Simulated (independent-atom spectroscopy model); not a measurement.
## PrFe₄Cu₃O₁₂: microprobe k-ratios

Material: PrFe₄Cu₃O₁₂, density 5.877 g/cm³ (from a DFT-relaxed cell). k-ratios are calculated against notional pure-element standards by Monte Carlo with 8000 tracks; absorption is included, secondary fluorescence is not, and H to Be give no line. Absorption of lines under 1 keV comes from tables that are poor there, so their k-ratios are uncertain by tens of per cent; lines near an edge of the matrix are ill-defined too.

Beam 20 keV at normal incidence, take-off angle 52.5°.

```
 line  mass share (%)  k-ratio  k / mass fraction  escaping fraction  mean depth (nm)
Pr Lα            18.9    0.162               0.86               0.95              410
Fe Kα            29.9    0.284               0.95               0.96              390
Cu Kα            25.5    0.233               0.91               0.95              360
 O Kα            25.7    0.176               0.68               0.35              520
```

Run: 0.87 s of CPU time on 1 thread of Intel(R) Xeon(R) Processor @ 2.60GHz (shared host), peak memory 0.87 GiB. The time includes the standards where they had not yet been cached.
